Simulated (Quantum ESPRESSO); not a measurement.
```yaml
crystal:
  lattice:
    - [4.19349, 0.00000, 0.00000]
    - [0.00000, 4.19349, 0.00000]
    - [0.00000, 0.00000, 9.64889]
  atoms:
    - { symbol: Pb, position: [0.00000, 0.50000, 0.84503] }
    - { symbol: Pb, position: [0.50000, 0.00000, 0.15497] }
    - { symbol: I, position: [0.50000, 0.00000, 0.67569] }
    - { symbol: I, position: [0.00000, 0.50000, 0.32431] }
    - { symbol: F, position: [0.00000, 0.00000, 0.00000] }
    - { symbol: F, position: [0.50000, 0.50000, 0.00000] }
```
The cell was made here from a computed Materials Project entry: strained by +2 % along the unique axis and by -1 % across it, atoms relaxed (PBE without dispersion, pw.x of a modified build of Quantum ESPRESSO, symmetry kept). The parent is PbIF in P4/nmm; whether this form has been observed was not checked. Stability against distortions was not tested. The layers lie 3.4 Å apart; this gap hangs on dispersion, and neither it nor the stacking was checked against the measured crystal.

A lattice sum over point charges, one formal value an element (Pb +2, I -1, F -1), with no Sternheimer factor, costs far less than a self-consistent run. Taken along the main axis of each site's self-consistent tensor, it gives:

| site | V along that axis, point charges (a.u.) |
|---|---|
| Pb (atoms 1, 2) | -0.005 |
| I (atoms 3, 4) | -0.006 |
| F (atoms 5, 6) | 0.006 |

How do the values of the PAW reconstruction of the field gradient on a scalar-relativistic PBE ground state (Quantum ESPRESSO, JTH datasets) compare?


```tsv
site	Vzz, PAW (a.u.)	PAW over point charges
Pb	0.858	-160
I	-0.856	150
F	0.044	7.4
```
Along that axis the sign differs on Pb.  Cores are frozen. Against all-electron runs on small test molecules, this scheme's |Vzz| missed by −6 to +4 % (−29 % in KF) on F. Pb, I had no test against all-electron runs. Spin–orbit coupling is left out, a limit on Pb, I.
